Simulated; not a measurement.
## HfH₃: settings compared

Run with:

```bash
dft run input.yaml --threads 1 --pin off --max-ram 2560MiB --backend cpu --events-out ev --progress --plain --runs-dir out
```

Input:

```yaml
crystal:
  lattice:
    - [2.360918, 4.089227, 0.0]
    - [-2.360918, 4.089227, 0.0]
    - [0.0, -2.726151, 4.182504]
  atoms:
    - { symbol: Hf, position: [0.0, 0.0, 0.0] }
    - { symbol: Hf, position: [0.5, 0.5, 0.5] }
    - { symbol: H, position: [0.878, 0.622, 0.75] }
    - { symbol: H, position: [0.25, 0.878, 0.75] }
    - { symbol: H, position: [0.622, 0.25, 0.75] }
    - { symbol: H, position: [0.122, 0.378, 0.25] }
    - { symbol: H, position: [0.75, 0.122, 0.25] }
    - { symbol: H, position: [0.378, 0.75, 0.25] }
  symmetry: { tolerance: 0.0003 }
kpoints:
  mp_grid: { grid: [5, 5, 5], shift: [0, 0, 0] }
magnetization:
  spin_polarized: false
scf:
  occupations: { method: gaussian, width: 0.0868 }
hamiltonian:
  pseudopotentials: { kind: paw }
  xc: pbesol
basis:
  ecutwfc: 420
output:
  forces: true
  stress: true
  eigenvalues: true
  write_density: true
  write_potential: true
  elf: true
  volumetric_format: npy
relax:
  max_steps: 40
  cell: {}
```

Origin of the cell: a known structure type with other elements, at an estimated volume, so it need not be a known compound.

Output of this run (shortened):

```
SCF iter   1: F=—  HF=-31288.804063 eV  Δρ=1.23e-2  dr2=1.06e-1  defer=1
SCF iter   2: F=—  HF=-31288.771882 eV  Δρ=2.18e-3  dr2=2.92e-3  defer=48
SCF iter   3: F=—  HF=-31288.772680 eV  Δρ=9.55e-4  dr2=7.59e-4  defer=48
SCF iter   4: F=—  HF=-31288.771757 eV  Δρ=4.90e-4  dr2=1.15e-4  defer=48
SCF iter   5: F=—  HF=-31288.771657 eV  Δρ=1.13e-4  dr2=6.77e-6  defer=48
SCF iter   6: F=—  HF=-31288.771654 eV  Δρ=1.73e-5  dr2=1.28e-7  defer=48
SCF iter   7: F=-31288.771654 eV  HF=-31288.771654 eV  Δρ=1.60e-6  dr2=1.04e-9
relax step   1: F+E_penalty+E_count = -31288.771654 eV  Δ(F+E_penalty+E_count) = +0.000e0 eV  max|allowed force component| = 7.511e-1 eV/Å  Δτ_max = 0.0000 Å  P = +13.128 GPa  Ω = 80.759 Å³ […]
relax step   2: F+E_penalty+E_count = -31289.346941 eV  Δ(F+E_penalty+E_count) = -5.753e-1 eV  max|allowed force component| = 1.464e-1 eV/Å  Δτ_max = 0.1074 Å  P = -2.364 GPa  Ω = 90.480 Å³ […]
relax step   3: F+E_penalty+E_count = -31289.622977 eV  Δ(F+E_penalty+E_count) = -2.760e-1 eV  max|allowed force component| = 2.407e-2 eV/Å  Δτ_max = 0.1951 Å  P = -2.548 GPa  Ω = 82.112 Å³ […]
relax step   4: F+E_penalty+E_count = -31289.864297 eV  Δ(F+E_penalty+E_count) = -2.413e-1 eV  max|allowed force component| = 3.272e-2 eV/Å  Δτ_max = 0.1068 Å  P = -0.745 GPa  Ω = 75.728 Å³ […]
relax step   5: F+E_penalty+E_count = -31290.122720 eV  Δ(F+E_penalty+E_count) = -2.584e-1 eV  max|allowed force component| = 3.471e-2 eV/Å  Δτ_max = 0.0523 Å  P = -0.202 GPa  Ω = 72.151 Å³ […]
[… 9 lines left out …]
relax step  15: F+E_penalty+E_count = -31290.446305 eV  Δ(F+E_penalty+E_count) = -1.131e-3 eV  max|allowed force component| = 9.967e-4 eV/Å  Δτ_max = 0.0006 Å  P = +0.011 GPa  Ω = 66.727 Å³ […]
relax step  16: F+E_penalty+E_count = -31290.446684 eV  Δ(F+E_penalty+E_count) = -3.798e-4 eV  max|allowed force component| = 1.143e-3 eV/Å  Δτ_max = 0.0010 Å  P = +0.029 GPa  Ω = 66.558 Å³ […]
relax step  17: F+E_penalty+E_count = -31290.446650 eV  Δ(F+E_penalty+E_count) = +3.447e-5 eV  max|allowed force component| = 1.203e-3 eV/Å  Δτ_max = 0.0000 Å  P = +0.025 GPa  Ω = 66.558 Å³  stress off target by 5.02e-2 GPa […]
relax step  18: F+E_penalty+E_count = -31290.446543 eV  Δ(F+E_penalty+E_count) = +1.066e-4 eV  max|allowed force component| = 6.655e-3 eV/Å  Δτ_max = 0.0029 Å  P = -0.003 GPa  Ω = 66.611 Å³ […]
relax step  19: F+E_penalty+E_count = -31290.446587 eV  Δ(F+E_penalty+E_count) = -4.326e-5 eV  max|allowed force component| = 6.658e-3 eV/Å  Δτ_max = 0.0000 Å  P = -0.003 GPa  Ω = 66.611 Å³  stress off target by 7.42e-3 GPa […]
SCF 19 converged in 4 iterations: F = -31290.446587 eV  dr2 = 1.34e-11
basis re-selected at this cell: Δ(F+E_penalty+E_count) = -4.326e-5 eV, ΔP = +0.000 GPa vs the last step (what re-selecting the basis moved, of the pressure what is left beyond the Pulay corre […]
SCF converged after 4 iterations
Free energy (F): -31290.446587 eV
Harris-Foulkes:  -31290.446587 eV  (|F-HF|=3.64e-12)
Internal energy: -31290.431054 eV  (E = F + TS)
E sigma→0 (E₀):  -31290.438820 eV
Entropy (-TS):   -0.015532 eV (-1.942 meV/atom)
Fermi energy:    13.865628 eV
--- Per-component energies (eV) ---
  E_band       = -222.627265
  E_kinetic    = 927.454396
  E_local      = -11884.785982  (includes V_loc(G=0)·N_el)
  E_nonlocal   = -2468.881268
  E_hartree    = 5482.913041
  E_xc         = -648.284084
  E_vxc        = -601.054050  (∫ρ·V_xc dr)
  E_paw        = -13615.980787  (= ΣΔE_a)
  E_vpaw       = 2838.820981  (= ΣTr[D̂ρ^β])
  E_aug_tail   = -0.007209  (compensation charges beyond the density's cutoff)
  E_ewald      = -9085.361343
  E_core_change = 2.502183  (= ΣΔE_core)
  E_smearing   = -0.015532  (= −TS)
  Σ components = -31290.446587   (vs F -31290.446587, Δ=0.00e0)
--- Forces (eV/Å), atoms counted from 1 ---
  atom   1  Hf    -0.000000    -0.000000     0.000000
  atom   2  Hf    -0.000000     0.000000    -0.000000
  atom   3  H      0.006658    -0.000000    -0.000000
  atom   4  H     -0.003329     0.005766    -0.000000
  atom   5  H     -0.003329    -0.005766     0.000000
  atom   6  H     -0.006658     0.000000     0.000000
  atom   7  H      0.003329    -0.005766     0.000000
  atom   8  H      0.003329     0.005766    -0.000000
  max |Σ_I F_I| component: 1.73e-18 eV/Å
--- Stress (GPa, compression-positive) ---
       -0.007417      -0.000000       0.000000
       -0.000000      -0.007417       0.000000
        0.000000       0.000000       0.006494
  P = ⅓ Tr σ = -0.0028 GPa (-0.028 kbar)
--- Relaxed structure (16 steps of the walk, 15 accepted, 3 SCFs on fresh bases) ---
  F+E_penalty+E_count = -31290.446587 eV   max|allowed force component| = 6.658e-3 eV/Å   (the final SCF, on the basis selected at the relaxed cell)
  cell:  # Å, volume = 66.6109 Å³
    - [1.934028, 3.349834, -1.334e-7]
    - [-1.934028, 3.349834, -1.334e-7]
    - [0.0, -2.233222, 5.140781]
  atoms:
    - { symbol: Hf, position: [1.025e-19, -1.762e-18, 0.0] }
    - { symbol: Hf, position: [0.5, 0.5, 0.500000] }
    - { symbol: H, position: [0.983399, 0.516601, 0.750000] }
    - { symbol: H, position: [0.250000, 0.983399, 0.750000] }
    - { symbol: H, position: [0.516601, 0.25, 0.750000] }
    - { symbol: H, position: [0.016601, 0.483399, 0.250000] }
    - { symbol: H, position: [0.75, 0.016601, 0.25] }
    - { symbol: H, position: [0.483399, 0.750000, 0.250000] }
```

The same input was run again with these changes:

1. `scf.occupations.width` 0.0868 → 0.05; `basis.ecutwfc` 420 → "250 eV"
2. `relax.f_tol` default → 0.05; `relax.max_displacement` default → 0.3
3. `kpoints.mp_grid.grid` [5, 5, 5] → [6, 6, 6]; `hamiltonian.dispersion` default → d4; `scf.occupations.method` gaussian → methfessel_paxton; `scf.occupations.width` 0.0868 → 0.001
4. `hamiltonian.xc` pbesol → revpbe; `basis.xc_grid` default → 3

```csv
run,end,SCF iterations,volume (Å³/atom),max force component (eV/Å),moment (μB),ΔE(σ→0) (meV/atom)
base,converged,119,8.33,0.007,–,0
1,relaxation steps ran out,249,–,–,–,–
2,converged,113,8.32,0.000,–,-0.01
3,converged,91,8.14,0.001,–,–
4,converged,100,9.22,0.000,–,–
```

Energies are compared only where functional, datasets, charge and starting cell are the same.

Caveats of the base run: no moments, though an odd count or open d shells may carry them; no spin-orbit coupling, though heavy elements are present; the k mesh is coarse if the cell is a metal; the relaxation held the start's symmetry, so the end may be a saddle point.

Run 4: forces of this functional can be a tenth off on datasets made under PBE.

The base run took 84 s on 1 thread of Arm Neoverse V1 (shared host), peak memory 0.38 GiB, from the program's own first density.
